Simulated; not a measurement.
A starting guess for WSe$_{2}$:

```yaml
crystal:
  lattice:
    - [5.22271, 0.00000, 0.00000]
    - [0.00000, 6.37428, 0.00000]
    - [0.00000, 0.00000, 3.97925]
  atoms:
    - { symbol: W, position: [0.00000, 0.00000, 0.00000] }
    - { symbol: W, position: [0.50000, 0.50000, 0.50000] }
    - { symbol: Se, position: [0.20040, 0.37870, 0.00000] }
    - { symbol: Se, position: [0.70040, 0.12130, 0.50000] }
    - { symbol: Se, position: [0.29960, 0.87870, 0.50000] }
    - { symbol: Se, position: [0.79960, 0.62130, 0.00000] }
```

Question: What pressure and largest force component does DFT-PBE with PAW potentials find here?

Answer: -8.2 GPa and 1.19 eV/Å.

Question: Cell and atoms are relaxed under the start's symmetry. What changes?

Answer: The volume shrinks by 10.5 % and the energy changes by -319 meV/atom; space group Pnnm. Structure at the end of this first relaxation, on a coarse k-mesh:
```yaml
crystal:
  lattice:
    - [5.64852, 0.00000, 0.00000]
    - [0.00000, 6.36911, 0.00000]
    - [0.00000, 0.00000, 3.29599]
  atoms:
    - { symbol: W, position: [0.00000, 0.00000, 0.00000] }
    - { symbol: W, position: [0.50000, 0.50000, 0.50000] }
    - { symbol: Se, position: [0.19921, 0.35452, 0.00000] }
    - { symbol: Se, position: [0.69921, 0.14548, 0.50000] }
    - { symbol: Se, position: [0.30079, 0.85452, 0.50000] }
    - { symbol: Se, position: [0.80079, 0.64548, 0.00000] }
```

A made-up cell: these elements were put on the sites of a structure type; neither database checked (COD, Materials Project) lists it. It is not the phase usual at ambient conditions (space group No. 194). The cell was relaxed with PBE under the symmetry of its start; whether a distortion lowers the energy is not shown. The run is not spin-polarised. Spin–orbit coupling is left out wherever it is not named.

Potentials: the later of the program's two PAW sets.
